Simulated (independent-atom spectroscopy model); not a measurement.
## V₂Cu₃Sb₄: electron backscattering and penetration

Material: V₂Cu₃Sb₄, density 7.657 g/cm³ (from a DFT-relaxed cell). Monte Carlo simulation with 6000 electron tracks, free-atom Dirac elastic cross sections and the Joy-Luo stopping power; no straggling, secondaries or channelling.

Input settings:

```yaml
task: "sem"
elements: ["V", "Cu", "Sb"]
counts: [2, 3, 4]
density: 7.657   # g/cm^3
beam_energy: [3, 7, 15]   # keV
tilt: 60   # deg
```

Beam tilt 60° from the normal.

```csv
beam (keV),backscatter coefficient,mean exit energy / beam energy,depth holding 99 % of tracks (nm),median deposition depth (nm),radius holding 90 % of exits (nm)
3,0.52,0.76,59,14,36
7,0.54,0.78,210,51,120
15,0.55,0.80,700,180,420
```

Run: 0.72 s of CPU time on 1 thread of Intel(R) Xeon(R) Processor @ 2.60GHz (shared host), peak memory 0.87 GiB.
